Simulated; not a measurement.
How much do the gradients of Sb2Se3 depend on the method?

Cell: a structure deposited in the COD whose atoms were relaxed with PBE, the cell held.

Space group Pnma (No. 62); a = 11.6800, b = 3.9800, c = 11.5800 Å.

```csv
site,Wyckoff,site symmetry,x,y,z
Sb1,4c,.m.,0.0241,0.2500,0.3281
Sb5,4c,.m.,0.3504,0.2500,0.5389
Se9,4c,.m.,0.2158,0.2500,0.1957
Se13,4c,.m.,0.8714,0.2500,0.5534
Se17,4c,.m.,0.0563,0.2500,0.8690
```

One atom of each set is listed.

First run. Computed with an electronic-structure code: DFT, PBE, plane waves and PAW, scalar-relativistic, 420 eV cutoff, Γ-centred 3×7×3 k-points, Fermi–Dirac smearing 0.02 eV.

| site | V_zz (10²¹ V/m²) | η |
| --- | --- | --- |
| Sb1 | -10.06 | 0.49 |
| Sb5 | -13.73 | 0.00 |
| Se9 | 7.15 | 0.64 |
| Se13 | -26.0 | 0.14 |
| Se17 | 15.04 | 0.91 |

Second run. The same atoms and settings, except that the functional is r2SCAN and the cutoff is 500 eV.

(1) What does the second run give?

Results:

(1) 

```csv
site,V_zz,η,change of V_zz
Sb1,-11.20,0.49,-1.14
Sb5,-15.31,0.02,-1.58
Se9,7.41,0.75,+0.26
Se13,-27.4,0.16,-1.42
Se17,16.29,0.85,+1.25
```

The largest change of V_zz is on Sb5, from -13.73 to -15.31. In per cent, |V_zz| changes by +11 on Sb, +4 to +8 on Se (all sites that start above 0.5).

Without spin–orbit coupling (the program notes it for Sb) the gradients can shift by some per cent, and by up to a factor of two, as the program warns. With these PAW files V_zz is typically within 2 to 3 % of all-electron values, but misses above 10 % occur on Sb.
For the second run: The largest force is 0.3 eV/Å, so the atoms aren't at the calculated equilibrium and relaxing them would move these values.

Of two timed runs behind this (inputs of 20 atoms), the shorter needed 4.5 min of wall time and the longer 7.1 min, on 2 threads of Intel Xeon at 2.5 GHz (Skylake/Cascade Lake). Launch command: `dft run input.yaml --threads 2 --pin off --max-ram 5120MiB --backend cpu --events-out ev --progress --plain --runs-dir out`. The hosts were shared with other jobs. The program was a development build.
